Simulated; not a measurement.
TiS2:
```cif
data_S2Ti
_chemical_formula_sum 'Ti1 S2'
_space_group_name_H-M_alt 'P-3m1'
_space_group_IT_number 164
_space_group_name_Hall '-P 3 2"'
_cell_length_a 3.41604
_cell_length_b 3.41604
_cell_length_c 6.58287
_cell_angle_alpha 90.000
_cell_angle_beta 90.000
_cell_angle_gamma 120.000
loop_
_atom_site_label
_atom_site_type_symbol
_atom_site_symmetry_multiplicity
_atom_site_Wyckoff_symbol
_atom_site_fract_x
_atom_site_fract_y
_atom_site_fract_z
_atom_site_occupancy
Ti1 Ti 1 a 0.00000 0.00000 0.00000 1
S1 S 2 d 0.33333 0.66667 0.21547 1
```

Relaxed at zero pressure with PBE in a plane-wave PAW code.

The volume is lowered by 3 % and shape and atoms relax at that volume. What pressure results, and how do the axes share the change?

0.1 GPa; a -0.1 %, b -0.1 %, c -2.9 %; the energy rises by 0 meV/atom.

Give the new structure.


Space group P-3m1 (No. 164); a = b = 3.414 Å, c = 6.394 Å, α = β = 90.00°, γ = 120.00°

```
atom  site  symmetry       x       y       z
----  ----  --------  ------  ------  ------
Ti      1a      -3m.  0.0000  0.0000  0.0000
S       2d       3m.  0.3333  0.6667  0.2220
```

The phase is kept; no other phase was compared at this pressure.

Symmetry was held in the PBE relaxation. No spin polarisation was allowed. The volume lies over 15 % above that of the usual cell of this phase: another minimum, or an error of the functional. A crystal of weakly bound layers computed without a dispersion correction: the cell and the soft elastic constants depend strongly on that.

Potentials: the later of the program's two PAW sets.
